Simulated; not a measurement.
**CuTe under strains and displacements**

Theory: DFT PBE, scalar-relativistic, plane waves, PAW.

Settings: cutoff 420 eV, Γ-centred mesh 14×10×6 on the computed 4-atom cell, Gaussian smearing of 0.10 eV; no spin polarisation.

Reference cell:

```
CELL_PARAMETERS angstrom
3.10000 0.00000 0.00000
0.00000 4.02000 0.00000
0.00000 0.00000 6.86000
ATOMIC_POSITIONS crystal
Cu 0.00000 0.50000 0.44900
Cu 0.50000 0.00000 0.55100
Te 0.00000 0.00000 0.22300
Te 0.50000 0.50000 0.77700
```

Each variant moves atoms of this cell by the vectors given, if any (Å), and then applies a symmetric strain (tensor components, Cartesian axes). The reference cell isn't relaxed at this level. Energies are per atom at zero smearing, counted from the lowest variant. Pressure is positive in compression.

1. strain (xx yy zz yz xz xy, %) 4.82 4.57 1.70 0.00 0.00 0.00; moves: Cu1 (0.000, 0.000, 0.023); Cu2 (0.000, 0.000, -0.023); Te3 (0.000, 0.000, -0.036); Te4 (0.000, 0.000, 0.036)
2. strain (xx yy zz yz xz xy, %) -1.35 4.97 4.32 0.00 0.00 0.00; moves: Cu1 (0.000, 0.000, -0.011); Cu2 (0.000, 0.000, 0.011); Te3 (0.000, 0.000, -0.141); Te4 (0.000, 0.000, 0.141)
3. strain (xx yy zz yz xz xy, %) 2.78 -3.87 7.49 0.00 0.00 0.00; moves: Cu1 (0.000, 0.000, -0.082); Cu2 (0.000, 0.000, 0.082); Te3 (0.000, 0.000, 0.021); Te4 (0.000, 0.000, -0.021)
4. strain (xx yy zz yz xz xy, %) 1.71 3.15 1.59 0.00 0.00 0.00; moves: Cu1 (0.000, 0.049, 0.041); Cu2 (0.000, 0.049, -0.041); Te3 (0.000, -0.049, 0.027); Te4 (0.000, -0.049, -0.027)
5. strain (xx yy zz yz xz xy, %) -4.12 -9.27 2.30 0.00 0.00 0.00; moves: Cu1 (0.000, 0.000, -0.039); Cu2 (0.000, 0.000, 0.039); Te3 (0.000, 0.000, 0.017); Te4 (0.000, 0.000, -0.017)
6. strain (xx yy zz yz xz xy, %) 2.04 5.80 -2.08 0.00 0.00 0.00; moves: Cu1 (0.000, 0.000, -0.013); Cu2 (0.000, 0.000, 0.013); Te3 (0.000, 0.000, -0.141); Te4 (0.000, 0.000, 0.141)

| variant | ΔE (meV/atom) | P (GPa) | largest force (eV/Å) | space group |
| --- | --- | --- | --- | --- |
| 1 | 4.5 | -3.00 | 0.57 | Pmmn |
| 2 | 62.4 | -3.42 | 1.09 | Pmmn |
| 3 | 31.6 | 3.08 | 0.88 | Pmmn |
| 4 | 0.0 | 1.78 | 0.42 | Pmn2_1 |
| 5 | 260.9 | 22.41 | 2.21 | Pmmn |
| 6 | 29.3 | -2.41 | 0.81 | Pmmn |

Cost: 6 timed runs behind this (PBE single point; inputs of 4 atoms) needed 35 to 65 s of wall time each (median 38 s), on one thread (processor not recorded). The program was a development build.
